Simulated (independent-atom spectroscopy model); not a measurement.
Calculated: specular X-ray reflectivity by Parratt recursion with Névot-Croce roughness and Henke factors; no beam divergence or background; θ is the grazing angle of incidence, not 2θ. Photon energy 10000 eV (λ = 1.2398 Å).

Question: A film of ZrN lies on SiO₂ (density 2.2 g/cm³, roughness 0.22 nm). What thickness, density and surface roughness give this curve?

(θ (°), log₁₀ R): (0.100, -0.01), (0.150, -0.02), (0.200, -0.05), (0.250, -0.13), (0.300, -0.47), (0.350, -1.63), (0.400, -1.70), (0.450, -1.52), (0.500, -1.88), (0.550, -2.84), (0.600, -2.68), (0.650, -2.33), (0.700, -2.45), (0.750, -2.99), (0.800, -3.76), (0.850, -3.08), (0.900, -2.90), (0.950, -3.10), (1.000, -3.76), (1.050, -4.06), (1.100, -3.46), (1.150, -3.36), (1.200, -3.62), (1.250, -4.35), (1.300, -4.31), (1.350, -3.81), (1.400, -3.75), (1.450, -4.04), (1.500, -4.82), (1.550, -4.55), (1.600, -4.11), (1.650, -4.09), (1.700, -4.41), (1.750, -5.19), (1.800, -4.79), (1.850, -4.39), (1.900, -4.39), (1.950, -4.74), (2.000, -5.51), (2.050, -5.01), (2.100, -4.65), (2.150, -4.67), (2.200, -5.05), (2.250, -5.77), (2.300, -5.22), (2.350, -4.90), (2.400, -4.94), (2.450, -5.33), (2.500, -6.00), (2.550, -5.43), (2.600, -5.13), (2.650, -5.19), (2.700, -5.60), (2.750, -6.20), (2.800, -5.63), (2.850, -5.36), (2.900, -5.43), (2.950, -5.85), (3.000, -6.39), (3.050, -5.83)

Answer: The curve was made with thickness 14.3 nm, density 6.1 g/cm³ and roughness 0.19 nm. In a fit the fringe spacing fixes the thickness, the fringe contrast, and the critical angle where the film's is the higher one, the density, and the decay at high angle the roughness. Three successive clear minima on this grid, from 2.5° to 3°, give λ/(2Δsin θ) ≈ 14 nm without a refraction correction.
